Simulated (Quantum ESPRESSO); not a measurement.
```xyz
6
Lattice="3.8584 0.0000 0.0000 0.0000 3.8584 0.0000 0.0000 0.0000 9.8845" Properties=species:S:1:pos:R:3 pbc="T T T"
Mg     0.0000     1.9292     1.0954
Ca     1.9292     0.0000     8.7369
H      1.9292     1.9292     0.0771
H      0.0000     0.0000     0.0771
I      0.0000     1.9292     7.0580
I      1.9292     0.0000     2.7244
```
The cell was made here from a computed Materials Project entry: one of 2 Ca replaced by Mg, cell and atoms relaxed (PBE without dispersion, pw.x of a modified build of Quantum ESPRESSO, symmetry kept). The parent is CaHI in P4/nmm; whether this form has been observed was not checked. The swapped cell is a model, not a known phase. Stability against distortions was not tested. The layers lie 4.3 Å apart; this gap hangs on dispersion, and neither it nor the stacking was checked against the measured crystal.

A lattice sum over point charges, one formal value an element (Ca +2, H -1, I -1, Mg +2), with no Sternheimer factor, costs far less than a self-consistent run. Taken along the main axis of each site's self-consistent tensor, it gives:

| site | V along that axis, point charges (a.u.) |
|---|---|
| Mg (atom 1) | 0.007 |
| Ca (atom 2) | -0.009 |
| I1 (atom 5) | -0.002 |
| I2 (atom 6) | -0.003 |

### Question
How do the values of a PBE PAW density (pw.x of Quantum ESPRESSO, JTH datasets) with the all-electron reconstruction of Petrilli and co-workers compare?

### Answer
```json
[
 {"site": "Mg", "Vzz, PAW (a.u.)": "0.052", "PAW over point charges": "7.7"},
 {"site": "Ca", "Vzz, PAW (a.u.)": "0.146", "PAW over point charges": "-17"},
 {"site": "I1", "Vzz, PAW (a.u.)": "0.484", "PAW over point charges": "–"},
 {"site": "I2", "Vzz, PAW (a.u.)": "-0.448", "PAW over point charges": "150"}
]
```
Along that axis the sign differs on Ca.  Cores are frozen. Mg, Ca, I had no test against all-electron runs. Spin–orbit coupling is left out, a limit on I.
